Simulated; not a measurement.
An input:

Input:
```yaml
crystal:
  lattice:
    - [0.0, 3.1407283246, 3.1407283246]
    - [3.1407283246, 0.0, 3.1407283246]
    - [3.1407283246, 3.1407283246, 0.0]
  atoms:
    - { symbol: Si, position: [0.0, 0.0, 0.0] }
    - { symbol: Ti, position: [0.5, 0.5, 0.5] }
    - { symbol: Ti, position: [0.25, 0.25, 0.25] }
    - { symbol: Ti, position: [0.75, 0.75, 0.75] }
kpoints:
  mp_grid: { grid: [11, 11, 11] }
basis: { xc_grid: 2 }
hamiltonian:
  xc: pbe
  pseudopotentials: { kind: paw }
scf:
  occupations: { method: gaussian, width: 0.05 }
relax:
  f_tol: 0.01
  max_steps: 60
  cell: { stress_tol: 0.015 }
output: { eigenvalues: true }
```

### Question
How many symmetry operations and irreducible k-points will the run report?

### Answer
48 operations, 56 of 1331 k-points.

### Question
With a cutoff of 420 eV, how many plane waves at Γ?

### Answer
1243.

It took about 18 core-seconds (a rough figure) on shared server cores.

Space group Fm-3m. The cell is a constructed one: a structure type filled with these elements; the Crystallography Open Database copy checked does not list it. Its standing as an ambient phase is unchecked. The cell was relaxed with PBE under the symmetry of its start; whether a distortion lowers the energy is not shown. The run is not spin-polarised.

Potentials: the later of the program's two PAW sets.

The program is a plane-wave DFT code.
